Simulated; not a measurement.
The computed numbers are results of PBEsol, scalar-relativistic (collinear spin) in a plane-wave PAW code at 420 eV, Γ-centred 8×8×6 mesh, 0.05 eV Gaussian smearing; PAW files: the program's generated set soft_2.

A compound XSb has these computed properties.

```
Space group                                           : Cmcm (No. 63)
Conventional cell                                     : a = 3.905 Å, b = 11.402 Å, c = 4.755 Å, α = 90.00°, β = 90.00°, γ = 90.00°
Volume                                                : 26.47 Å³/atom
Band gap                                              : zero (metallic)
Density of states at the Fermi level                  : 2.0 states/(eV·atom)
Magnetic state                                        : ferromagnetic (the only order tried)
Site spin moments                                     : X 0.14 μB
Spin moment of the cell                               : 0.41 μB
f electrons (orthogonalised atomic orbitals)          : X 1.67
Formation energy from the elements (0 K, uncorrected) : -0.37 eV/atom
```

Sites: X on 4c, Sb on 4c.

Which element is X?
A. Pa
B. Fr
C. Bi
D. At

A. X is Pa, so the compound is PaSb.

This is a trial structure: such lanthanide and actinide compounds mostly take the rock-salt structure.

These numbers lack spin–orbit coupling. The run wasn't fully tested for a lower electronic state. Site moments are of spin, integrated over atomic spheres.

Run time: a run of the calculation behind this (4 atoms in its input, 3 SCF iterations) took 39 s of wall time on 4 threads of AMD EPYC 7B13 (Zen 3), with a peak memory of 1.6 GiB. Launch command: `dft run input.yaml --threads 4 --pin off --max-ram 4096MiB --backend cpu --events-out ev --progress --plain --runs-dir out`. The host was shared, so the time is rough. The program was a development build.
